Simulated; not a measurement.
SiS$_{2}$ (SiS2 type, space group Ibam)

```yaml
crystal:
  lattice:
    - [-3.00985, 4.69651, 2.77260]
    - [3.00985, -4.69651, 2.77260]
    - [3.00985, 4.69651, -2.77260]
  atoms:
    - { symbol: S, position: [0.87942, 0.80545, 0.68487] }
    - { symbol: S, position: [0.37942, 0.69455, 0.07397] }
    - { symbol: S, position: [0.62058, 0.30545, 0.92603] }
    - { symbol: S, position: [0.12058, 0.19455, 0.31513] }
    - { symbol: Si, position: [0.75000, 0.75000, 0.00000] }
    - { symbol: Si, position: [0.25000, 0.25000, 0.00000] }
```

Scan: atom 4 (S, nearest neighbour Si at 2.139 Å; its periodic images, 5.5 Å or more away, move with it) is displaced along Cartesian [110], direction (0.707, 0.707, 0.000) in Cartesian axes, by s. The other atoms stay.

Computed with PBEsol (plane waves to 420 eV, PAW, scalar-relativistic). k mesh 7×7×7 (Γ-centred), Fermi-Dirac smearing 0.05 eV. E stands for the smeared free energy. SiS2 was relaxed with its symmetry unable to fall. The zero of ΔE is the undisplaced structure.

The scan covers s from -0.640 to 0.640 Å in 11 points.

Problem. Is this a single well or a double well?

Solution. A single well with its minimum at or next to zero displacement.

Problem. Is the energy the same for displacements of ±0.640 Å, and if not, which side lies higher?

Solution. Not even: the negative side lies higher at ±0.640 Å. With its periodic images moving along, the atom's site symmetry in this cell is m.

Problem. What force acts on the atom along the line at s = -0.640 Å?

Solution. 23.8 eV/Å.

Problem. What is the energy change at s = 0.640 Å?

Solution. 2083 meV/cell.

Problem. What is the force constant k = d²E/ds² of this move at s = 0?

Solution. 18.8 eV/Å².

(A displaced cell: forces are minus the slopes of the energy, force constants its curvatures, and phonons follow from these.)
